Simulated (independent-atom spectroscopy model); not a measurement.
Calculated thin-foil intensities (RBEB ionisation, xraylib yields and rates) for an ideal detector. Only a fixed set of main lines is modelled (Kα, Kβ; from Sc Lℓ, Lη, Lα, Lβ1-4,6,15, Lγ1-3; from Gd Mα and Mβ, which are rough), and Siegbahn partners within 80 eV are merged at their weighted mean. Lines under 0.5 % are left out. Conditions: 200 keV beam, spectrum up to 20 keV.

Problem. Which composition gives this spectrum?

```
energy (keV)  relative intensity
       1.686                0.96
       1.922                24.4
       1.996                10.4
       2.068                 1.5
       2.377                 3.7
       2.519                 1.1
       2.696               100.0
       2.834                36.3
       2.906                 8.5
       2.923                0.69
       3.001                 6.7
       3.144                 2.5
       3.364                 1.5
       4.289                 2.6
       4.730                0.81
       4.838                66.5
       5.263                29.4
       5.276                 4.5
       5.363                 6.8
       5.434                0.59
       5.613                10.8
       6.054                 4.9
       6.335                 2.6
      14.933                13.6
      16.734                 2.2
```

In this model the signal per atom, relative to the largest, is 0.975 for the peak at 1.922, 1.00 for the peak at 2.696, 0.887 for the peak at 4.838.

A. CeY₄Rh₅
B. CeYRh₄
C. Ce₂YRh₄
D. Ce₃YRh₄

Solution. D. Assignments: 1.686 Y Lℓ, 1.922 Y Lα1,2, 1.996 Y Lβ1, 2.068 Y Lβ3,4, 2.377 Rh Lℓ, 2.519 Rh Lη, 2.696 Rh Lα1,2, 2.834 Rh Lβ1, 2.906 Rh Lβ3,4, 2.923 Rh Lβ6, 3.001 Rh Lβ2,15, 3.144 Rh Lγ1, 3.364 Rh Lγ2,3, 4.289 Ce Lℓ, 4.730 Ce Lη, 4.838 Ce Lα1,2, 5.263 Ce Lβ1, 5.276 Ce Lβ4, 5.363 Ce Lβ3, 5.434 Ce Lβ6, 5.613 Ce Lβ2,15, 6.054 Ce Lγ1, 6.335 Ce Lγ2,3, 14.933 Y Kα1,2, 16.734 Y Kβ1,3. Intensity over signal per atom gives Y 24.4/0.975 ≈ 25, Rh 100.0/1.00 ≈ 100, Ce 66.5/0.887 ≈ 75, in the ratio 1 : 4 : 3.
